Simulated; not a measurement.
Cl (molecular I2 type, Cmce) at seven volumes, DFT-PBE with PAW potentials, shape and atoms relaxed at each. One row is withheld.

```
V (Å³/atom)  P (GPa)  gap on the k-mesh (eV)
-----------  -------  ----------------------
32.512          0.18                    2.25
33.584          0.10                    2.25
34.656          0.05                    2.28
35.728          0.00                    2.30
36.800             ?                       ?
37.872         -0.06                    2.33
38.943         -0.07                    2.32
```

Q: Fit the shown pressures and predict the withheld one.

A: P = (3/2)B₀(x^(7/2) − x^(5/2))[1 + (3/4)(B′ − 4)(x − 1)] with x = (V₀/V)^(2/3). Least squares on the six rows gives V₀ = 35.751 Å³/atom, B₀ = 1.3 GPa, B′ = 8.85. At V = 36.800, x = 0.9809 and P = -0.03 GPa. The run itself gave -0.03 GPa.

Q: Do the same for the gap.

A: A parabola in y = ln(V/V₀) gives E_g = 2.30 + (0.5)y + (-1)y² eV; at y = 0.0289 that is 2.31 eV. The run gave 2.32 eV.

The cell was relaxed with PBE under the symmetry of its start. The substance is a gas or liquid at ambient conditions; this is its low-temperature solid. The volume lies over 15 % above that of the usual cell of this phase: another minimum, or an error of the functional. A crystal of weakly bound molecules computed without a dispersion correction: the cell and the soft elastic constants depend strongly on that.

Potentials: the later of the program's two PAW sets.
